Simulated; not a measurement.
Relaxed-ion elastic tensor of TiCu in space group P4/nmm (No. 129; Ti on 2c, Cu on 2c) in GPa (Voigt order), DFT-PBE with PAW potentials; density 6.40 g/cm³, 14.45 Å³ per atom.

```json
[
 {"": "1", "1": "179", "2": "107", "3": "106", "4": "0.0", "5": "0.0", "6": "0.0"},
 {"": "2", "1": "107", "2": "179", "3": "106", "4": "0.0", "5": "0.0", "6": "0.0"},
 {"": "3", "1": "106", "2": "106", "3": "188", "4": "0.0", "5": "0.0", "6": "0.0"},
 {"": "4", "1": "0.0", "2": "0.0", "3": "0.0", "4": "86.7", "5": "0.0", "6": "0.0"},
 {"": "5", "1": "0.0", "2": "0.0", "3": "0.0", "4": "0.0", "5": "86.7", "6": "0.0"},
 {"": "6", "1": "0.0", "2": "0.0", "3": "0.0", "4": "0.0", "5": "0.0", "6": "89.1"}
]
```

**Question.** Is the crystal mechanically stable?

**Answer.** Yes: the smallest eigenvalue of C is 72.7 GPa.

**Question.** Work out the Voigt, Reuss and Hill averages.

**Answer.** K_V = 132, K_R = 132, K_H = 132; G_V = 67.7, G_R = 57.3, G_H = 62.5 GPa.

**Question.** Give Young's modulus, Poisson's ratio, Pugh's ratio and the universal anisotropy index.

**Answer.** E = 9KG/(3K + G) = 162 GPa; ν = 0.30; K/G = 2.11 (ductile by the Pugh limit of 1.75); A_U = 5G_V/G_R + K_V/K_R − 6 = 0.90.

**Question.** Estimate the sound speeds and the Debye temperature.

**Answer.** v_l = √((K + 4G/3)/ρ) = 5790 m/s, v_t = √(G/ρ) = 3120 m/s, mean 3490 m/s; Θ = (h/k)(3n/4πV)^(1/3) v_m = 426 K.

**Question.** How much does each axis shrink under pressure?

**Answer.** Linear compressibilities β_i = Σ_j S_ij (j = 1 to 3): x 2.6, y 2.6, z 2.3 per TPa.

The first step of the workflow began from a Materials Project structure, measured or hypothetical; the Crystallography Open Database files this formula in space group No. 129, but the cells were not matched. Its standing as an ambient phase is unchecked. Symmetry was held in the PBE relaxation; of distortions, only those at the zone centre were tested. No spin polarisation was allowed. As this level gives no gap, shear constants depend on the k-mesh and smearing (Fermi–Dirac, 0.1 eV here).

Potentials: the later of the program's two PAW sets.
